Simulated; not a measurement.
A run. Input:

Input:
```yaml
crystal:
  lattice:
    - [4.8725296584, 0.0, 0.0]
    - [0.0, 4.8725296584, 0.0]
    - [0.0, 0.0, 4.8725296584]
  atoms:
    - { symbol: Zn, position: [0.0, 0.5, 0.5] }
    - { symbol: Zn, position: [0.5, 0.5, 0.0] }
    - { symbol: Zn, position: [0.5, 0.0, 0.5] }
    - { symbol: Zn, position: [0.0, 0.0, 0.0] }
    - { symbol: O, position: [0.412259614, 0.087740386, 0.912259614] }
    - { symbol: O, position: [0.587740386, 0.912259614, 0.087740386] }
    - { symbol: O, position: [0.087740386, 0.912259614, 0.412259614] }
    - { symbol: O, position: [0.912259614, 0.087740386, 0.587740386] }
    - { symbol: O, position: [0.912259614, 0.412259614, 0.087740386] }
    - { symbol: O, position: [0.087740386, 0.587740386, 0.912259614] }
    - { symbol: O, position: [0.587740386, 0.587740386, 0.587740386] }
    - { symbol: O, position: [0.412259614, 0.412259614, 0.412259614] }
kpoints:
  mp_grid: { grid: [6, 6, 6] }
hamiltonian:
  xc: r2scan
  pseudopotentials: { kind: paw }
scf:
  occupations: { method: gaussian, width: 0.01 }
relax:
  f_tol: 0.002
  max_steps: 60
  cell: { stress_tol: 0.03 }
output: { eigenvalues: true }
```

Output (shortened):

```
Pseudopotential: Zn, paw, valence charge 12
Pseudopotential: O, paw, valence charge 6
Functional definition: r2SCAN
Crystal: 12 atoms, lattice volume = 115.681 Å³
Basis set: ecut = 500 eV, 2945 PW (Γ), exchange–correlation on 144×144×144 points (64 copies of the dense FFT grid, shifted against one another)
Bands: 60, of which v1, the nominal top of the filled ones, is band 48 counted from 1 (47 counted from 0)
Symmetry: 24 space group operations
Space group: Pa-3 (ITA 205), of the structure as read, at distance tolerance 4.9e-5 Å
k-points: 24 of 216
SCF iter   1: F=—  HF=-17841.089350 eV  |F-HF|=—  |Δ(HF+E_count)|=         —  Δρ=2.14e-2  dr2=2.27e-1  dr2_τ=4.61e-1  ethr=1.77e-3  ⟨swp⟩=6.7  Hψ=5529  notcnv=0  defer=8
preconditioner: auto → Resta (q_TF=auto, 2.645 Å⁻¹)
SCF iter   2: F=—  HF=-17841.199891 eV  |F-HF|=—  |Δ(HF+E_count)|=   1.11e-1  Δρ=6.08e-3  dr2=2.21e-2  dr2_τ=2.25e-3  ethr=2.36e-4  ⟨swp⟩=2.0  Hψ=2694  notcnv=0  defer=159
SCF iter   3: F=—  HF=-17841.194632 eV  |F-HF|=—  |Δ(HF+E_count)|=   5.26e-3  Δρ=5.19e-3  dr2=1.39e-2  dr2_τ=3.99e-4  ethr=2.30e-5  ⟨swp⟩=2.0  Hψ=2280  notcnv=0  defer=159
SCF iter   4: F=—  HF=-17841.192255 eV  |F-HF|=—  |Δ(HF+E_count)|=   2.38e-3  Δρ=6.21e-4  dr2=1.42e-4  dr2_τ=2.61e-5  ethr=1.45e-5  ⟨swp⟩=2.0  Hψ=2026  notcnv=0  defer=159
SCF iter   5: F=—  HF=-17841.192604 eV  |F-HF|=—  |Δ(HF+E_count)|=   3.49e-4  Δρ=3.45e-4  dr2=1.30e-4  dr2_τ=1.06e-5  ethr=1.48e-7  ⟨swp⟩=2.0  Hψ=2562  notcnv=0  defer=159
SCF iter   6: F=—  HF=-17841.192578 eV  |F-HF|=—  |Δ(HF+E_count)|=   2.58e-5  Δρ=1.68e-4  dr2=3.36e-5  dr2_τ=1.13e-6  ethr=1.36e-7  ⟨swp⟩=2.2  Hψ=2299  notcnv=0  defer=159
SCF iter   7: F=—  HF=-17841.192573 eV  |F-HF|=—  |Δ(HF+E_count)|=   4.90e-6  Δρ=1.90e-5  dr2=1.84e-7  dr2_τ=1.84e-8  ethr=3.50e-8  ⟨swp⟩=2.0  Hψ=2337  notcnv=0  defer=159
SCF iter   8: F=-17841.192574 eV  HF=-17841.192574 eV  |F-HF|=2.23e-9  |Δ(HF+E_count)|=   5.44e-7  Δρ=5.43e-6  dr2=1.88e-8  dr2_τ=2.56e-9  ethr=1.04e-10  ⟨swp⟩=10.8  Hψ=6858  notcnv=0
SCF 1 converged in 8 iterations: F = -17841.192574 eV  dr2 = 1.88e-8
relax step   1: F+E_penalty+E_count = -17841.19257376 eV  Δ(F+E_penalty+E_count) = +0.000e0 eV  max|allowed force component| = 5.099e-3 eV/Å  Δτ_max = 0.0000 Å  P = +0.023 GPa  Ω = 115.681 Å³  (8 SCF iters, dr2 threshold 1.00e-7 eV, accepted)
Crystal: 12 atoms, lattice volume = 115.685 Å³
iter 1 solved again at ethr=6.12e-10 eV; its pass at ethr=3.10e-3 eV (dr2=5.87e-7 eV) is discarded
SCF iter   1: F=—  HF=-17841.192574 eV  |F-HF|=—  |Δ(HF+E_count)|=         —  Δρ=4.41e-5  dr2=5.76e-7  dr2_τ=2.52e-6  ethr=6.12e-10  ⟨swp⟩=2.0  Hψ=5038  notcnv=0
preconditioner: auto → Resta (q_TF=auto, 2.645 Å⁻¹)
SCF iter   2: F=—  HF=-17841.192575 eV  |F-HF|=—  |Δ(HF+E_count)|=   9.14e-7  Δρ=2.13e-5  dr2=1.01e-7  dr2_τ=2.37e-8  ethr=5.99e-10  ⟨swp⟩=2.0  Hψ=2591  notcnv=0
SCF iter   3: F=—  HF=-17841.192575 eV  |F-HF|=—  |Δ(HF+E_count)|=   6.67e-8  Δρ=4.88e-6  dr2=8.99e-9  dr2_τ=9.50e-10  ethr=1.05e-10  ⟨swp⟩=3.0  Hψ=2585  notcnv=0
SCF iter   4: F=—  HF=-17841.192575 eV  |F-HF|=—  |Δ(HF+E_count)|=   5.42e-9  Δρ=1.86e-6  dr2=1.79e-9  dr2_τ=1.48e-10  ethr=1.69e-12  ⟨swp⟩=4.7  Hψ=5153  notcnv=0
SCF iter   5: F=-17841.192575 eV  HF=-17841.192575 eV  |F-HF|=1.09e-10  |Δ(HF+E_count)|=   1.04e-9  Δρ=5.04e-7  dr2=9.76e-11  dr2_τ=2.16e-11  ethr=1.69e-12  ⟨swp⟩=4.5  Hψ=4907  notcnv=0
SCF 2 converged in 5 iterations: F = -17841.192575 eV  dr2 = 9.76e-11
relax step   2: F+E_penalty+E_count = -17841.19257502 eV  Δ(F+E_penalty+E_count) = -1.262e-6 eV  max|allowed force component| = 2.887e-3 eV/Å  Δτ_max = 0.0001 Å  P = +0.012 GPa  Ω = 115.685 Å³  energy of the carried Pulay correction = -3.479e-6 eV  (5 SCF …
Crystal: 12 atoms, lattice volume = 115.689 Å³
iter 1 solved again at ethr=8.24e-10 eV; its pass at ethr=3.10e-3 eV (dr2=7.91e-7 eV) is discarded
SCF iter   1: F=—  HF=-17841.192572 eV  |F-HF|=—  |Δ(HF+E_count)|=         —  Δρ=5.50e-5  dr2=7.81e-7  dr2_τ=4.19e-6  ethr=8.24e-10  ⟨swp⟩=2.0  Hψ=4077  notcnv=0
preconditioner: auto → Resta (q_TF=auto, 2.645 Å⁻¹)
SCF iter   2: F=—  HF=-17841.192574 eV  |F-HF|=—  |Δ(HF+E_count)|=   1.50e-6  Δρ=2.73e-5  dr2=1.49e-7  dr2_τ=3.52e-8  ethr=8.14e-10  ⟨swp⟩=2.0  Hψ=2592  notcnv=0
SCF iter   3: F=—  HF=-17841.192574 eV  |F-HF|=—  |Δ(HF+E_count)|=   1.04e-7  Δρ=5.76e-6  dr2=1.19e-8  dr2_τ=1.32e-9  ethr=1.56e-10  ⟨swp⟩=2.2  Hψ=2589  notcnv=0
SCF iter   4: F=—  HF=-17841.192574 eV  |F-HF|=—  |Δ(HF+E_count)|=   5.37e-9  Δρ=1.63e-6  dr2=1.27e-9  dr2_τ=1.21e-10  ethr=1.24e-11  ⟨swp⟩=2.0  Hψ=2583  notcnv=0
SCF iter   5: F=-17841.192574 eV  HF=-17841.192574 eV  |F-HF|=5.09e-11  |Δ(HF+E_count)|=  5.93e-10  Δρ=4.80e-7  dr2=1.10e-10  dr2_τ=2.27e-11  ethr=1.00e-12  ⟨swp⟩=4.7  Hψ=5157  notcnv=0
SCF 3 converged in 5 iterations: F = -17841.192574 eV  dr2 = 1.10e-10
relax step   3: F+E_penalty+E_count = -17841.19257389 eV  Δ(F+E_penalty+E_count) = +1.135e-6 eV  max|allowed force component| = 4.345e-5 eV/Å  Δτ_max = 0.0001 Å  P = -0.001 GPa  Ω = 115.689 Å³  energy of the carried Pulay correction = -6.827e-6 eV  (5 SCF …
Crystal: 12 atoms, lattice volume = 115.689 Å³
iter 1 solved again at ethr=9.58e-8 eV; its pass at ethr=3.10e-3 eV (dr2=9.20e-5 eV) is discarded
SCF iter   1: F=—  HF=-17841.192574 eV  |F-HF|=—  |Δ(HF+E_count)|=         —  Δρ=7.18e-7  dr2=3.95e-10  dr2_τ=4.31e-11  ethr=9.58e-8  ⟨swp⟩=3.4  Hψ=9414  notcnv=0
preconditioner: auto → Resta (q_TF=auto, 2.645 Å⁻¹)
SCF iter   2: F=—  HF=-17841.192574 eV  |F-HF|=—  |Δ(HF+E_count)|=   3.37e-7  Δρ=4.27e-7  dr2=8.62e-11  dr2_τ=6.27e-11  ethr=1.00e-12  ⟨swp⟩=3.1  Hψ=3668  notcnv=0
SCF iter   3: F=-17841.192574 eV  HF=-17841.192574 eV  |F-HF|=2.18e-11  |Δ(HF+E_count)|=  2.91e-11  Δρ=2.27e-7  dr2=2.15e-11  dr2_τ=2.50e-12  ethr=1.00e-12  ⟨swp⟩=5.0  Hψ=5155  notcnv=0
SCF 4 converged in 3 iterations: F = -17841.192574 eV  dr2 = 2.15e-11
relax step   4: F+E_penalty+E_count = -17841.19257389 eV  Δ(F+E_penalty+E_count) = -6.912e-11 eV  max|allowed force component| = 4.289e-5 eV/Å  Δτ_max = 0.0000 Å  P = -0.001 GPa  Ω = 115.689 Å³  stress off target by 9.29e-4 GPa  SCF on the basis re-selected …
basis re-selected at this cell: Δ(F+E_penalty+E_count) = -6.912e-11 eV, ΔP = +0.000 GPa vs the last step
the relaxation is at rest under the 24 symmetry operations that the run kept from its start: a minimum is not shown …
SCF converged after 3 iterations
Stability not checked: this state was not tested for a lower state beside it, because too few of the mixer's solves of this state at the end of the SCF gave a …
Free energy (F): -17841.192574 eV
Harris-Foulkes:  -17841.192574 eV  (|F-HF|=2.18e-11)
Internal energy: -17841.192574 eV  (E = F + TS)
E sigma→0 (E₀):  -17841.192574 eV
Fermi energy:    9.993283 eV
--- Per-component energies (eV) ---
  E_band       = 108.531639
  E_kinetic    = 1919.686988
  E_local      = -8588.275232  (includes V_loc(G=0)·N_el)
  E_nonlocal   = 2887.232118
  E_hartree    = 3424.411067
  E_xc         = -1071.800580
  E_vxc        = -1044.419581  (∫ρ·V_xc dr)
  E_paw        = -8704.389533  (= ΣΔE_a)
  E_vpaw       = -1979.303029  (= ΣTr[D̂ρ^β])
  E_aug_tail   = 0.007662  (compensation charges beyond the density's cutoff)
  E_vtau       = 64.780725  (kinetic-family band-sum trace: ∫τ·v_τ [+ j·A + Jᵃ·Aᵃ] dr)
  E_ewald      = -7707.079062
  E_core_change = -0.986002  (= ΣΔE_core)
  E_smearing   =  0.000000  (= −TS)
  E_closure    = 0.000000  (closes the sum)
  Σ components = -17841.192574   (vs F -17841.192574, Δ=0.00e0)
  [band-id]    e_kinetic+e_local+e_nonlocal+2·e_hartree+e_vxc+e_vpaw+e_augmentation_tail+e_vtau = 108.531786   (vs E_band 108.531639, Δ=1.46e-4)
--- Forces (eV/Å), atoms counted from 1 ---
  atom   1  Zn     0.00000000     0.00000000     0.00000000
  atom   2  Zn     0.00000000     0.00000000     0.00000000
  atom   3  Zn     0.00000000     0.00000000     0.00000000
  atom   4  Zn     0.00000000     0.00000000     0.00000000
  atom   5  O     -0.00004289     0.00004289    -0.00004289
  atom   6  O      0.00004289    -0.00004289     0.00004289
  atom   7  O      0.00004289    -0.00004289    -0.00004289
  atom   8  O     -0.00004289     0.00004289     0.00004289
  atom   9  O     -0.00004289    -0.00004289     0.00004289
  atom  10  O      0.00004289     0.00004289    -0.00004289
  atom  11  O      0.00004289     0.00004289     0.00004289
  atom  12  O     -0.00004289    -0.00004289    -0.00004289
  max |Σ_I F_I| component: 2.61e-18 eV/Å
--- Stress (GPa, compression-positive) ---
       -0.000929       0.000000       0.000000
        0.000000      -0.000929       0.000000
        0.000000       0.000000      -0.000929
  P = ⅓ Tr σ = -0.0009 GPa (-0.009 kbar)
--- Band table (eV; the first three rows and the last of 24) ---
  k-point 0: bands = ["-15.0927", "-14.3386", "-14.3386", "-14.3386", "-8.4383", "-8.4383", "-8.4383", "-8.0490", "0.7259", "0.7259", "0.7259", "0.9055", "1.6911", "1.6911", "1.6911", "2.3964", "2.3964", "2.3964", "2.4805", "2.4805", "2.5857", "2.5857", …
  k-point 1: bands = ["-15.0422", "-14.3882", "-14.3321", "-14.3320", "-8.4494", "-8.4450", "-8.4294", "-8.0944", "0.6778", "0.6920", "0.7427", "0.7545", "1.5834", "1.6321", "1.7675", "2.0855", "2.3596", "2.3813", "2.4365", "2.4997", "2.5766", "2.6817", …
  k-point 2: bands = ["-14.9037", "-14.5251", "-14.3189", "-14.3188", "-8.4684", "-8.4609", "-8.3936", "-8.2028", "0.5028", "0.5044", "0.6422", "0.7436", "1.4941", "1.6642", "1.7436", "1.9018", "2.2228", "2.3133", "2.3516", "2.5419", "2.5582", "2.8155", …
  k-point 23: bands = ["-14.4587", "-14.4587", "-14.4587", "-14.4587", "-8.5802", "-8.5802", "-8.5802", "-8.5802", "0.5714", "0.5714", "0.5714", "0.5714", "1.5681", "1.5681", "1.5681", "1.5681", "1.5707", "1.5707", "1.5707", "1.5707", "3.2627", "3.2627", …
--- Relaxed structure (3 steps of the walk, 3 accepted, 1 SCFs on fresh bases) ---
  F+E_penalty+E_count = -17841.19257389 eV   max|allowed force component| = 4.289e-5 eV/Å   (the final SCF, on the basis selected at the relaxed cell)
  cell:  # Å, volume = 115.6887 Å³
    - [4.872632365797059, 0.0, 0.0]
    - [0.0, 4.872632365797059, 0.0]
    - [0.0, 0.0, 4.872632365797059]
  atoms:
    - { symbol: Zn, position: [0.0, 0.49999999999999994, 0.49999999999999994] }
    - { symbol: Zn, position: [0.49999999999999994, 0.49999999999999994, 0.0] }
    - { symbol: Zn, position: [0.49999999999999994, 0.0, 0.49999999999999994] }
    - { symbol: Zn, position: [0.0, 0.0, 0.0] }
    - { symbol: O, position: [0.4122381286656824, 0.08776187133431758, 0.9122381286656827] }
    - { symbol: O, position: [0.5877618713343177, 0.9122381286656827, 0.08776187133431758] }
    - { symbol: O, position: [0.08776187133431758, 0.9122381286656827, 0.4122381286656824] }
    - { symbol: O, position: [0.9122381286656827, 0.08776187133431758, 0.5877618713343177] }
    - { symbol: O, position: [0.9122381286656827, 0.4122381286656824, 0.08776187133431758] }
    - { symbol: O, position: [0.08776187133431758, 0.5877618713343177, 0.9122381286656827] }
    - { symbol: O, position: [0.5877618713343177, 0.5877618713343177, 0.5877618713343177] }
    - { symbol: O, position: [0.4122381286656824, 0.4122381286656824, 0.4122381286656824] }
```

Cost: about 100 core-seconds (a rough figure) on shared cores.

The workflow started from a Materials Project entry (that database holds measured and hypothetical structures alike); the Crystallography Open Database copy checked does not list it. Its standing as an ambient phase is unchecked. The cell was relaxed with r²SCAN under the symmetry of its start; whether a distortion lowers the energy is not shown.

Potentials: the later of the program's two PAW sets.

The program is a plane-wave DFT code.
